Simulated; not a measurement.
TiSiB: computed property card

TiSiB:
```yaml
crystal:
  lattice:
    - [1.63758, -6.57619, 0.00000]
    - [1.63758, 6.57619, 0.00000]
    - [0.00000, 0.00000, 3.05083]
  atoms:
    - { symbol: Si, position: [0.70144, 0.29856, 0.25000] }
    - { symbol: Si, position: [0.29856, 0.70144, 0.75000] }
    - { symbol: B, position: [0.46814, 0.53186, 0.75000] }
    - { symbol: B, position: [0.53186, 0.46814, 0.25000] }
    - { symbol: Ti, position: [0.09343, 0.90657, 0.75000] }
    - { symbol: Ti, position: [0.90657, 0.09343, 0.25000] }
```

Space group Cmcm (No. 63); conventional cell a = 3.275 Å, b = 13.152 Å, c = 3.051 Å, α = β = γ = 90.00°.

Method: PBEsol (plane waves, PAW). Geometry: relaxed at this level of theory. Other levels are named where they apply.

### Cell and energy

```json
{
  "volume_per_atom": "10.95 Å³",
  "density": "4.39 g/cm³",
  "Formation energy from the elements (no fitted shifts)": "-0.76 eV/atom"
}
```

### Electronic structure

```json
{
 "electronic_character": "metallic (no gap)",
 "Density of states at the Fermi level": "0.39 states/eV per atom (mean over ±0.08 eV)"
}
```

### Mechanics

```json
{
 "Bulk modulus (Birch–Murnaghan fit)": "193 GPa",
 "Pressure derivative B′": "4.3"
}
```

### Phonons

```json
{
 "highest_zone_centre_frequency": "874 cm⁻¹",
 "zone_centre_stability": "no imaginary mode at Γ"
}
```

The start of the workflow was typed in or built on a structure type; neither database checked (COD, Materials Project) lists it. Whether it is the stable phase at ambient conditions was not checked. Symmetry was held in the PBEsol relaxation. The run is not spin-polarised. As this level gives no gap, phonon frequencies hold no LO–TO term and depend on the k-mesh and smearing (Fermi–Dirac, 0.1 eV here). The references are the lowest solids computed at this level, not always the standard phases.

Potentials: the earlier of the program's two PAW sets. The files were generated under PBE; for other functionals the program regenerates the frozen cores, and for LDA and PBEsol the local potential too.
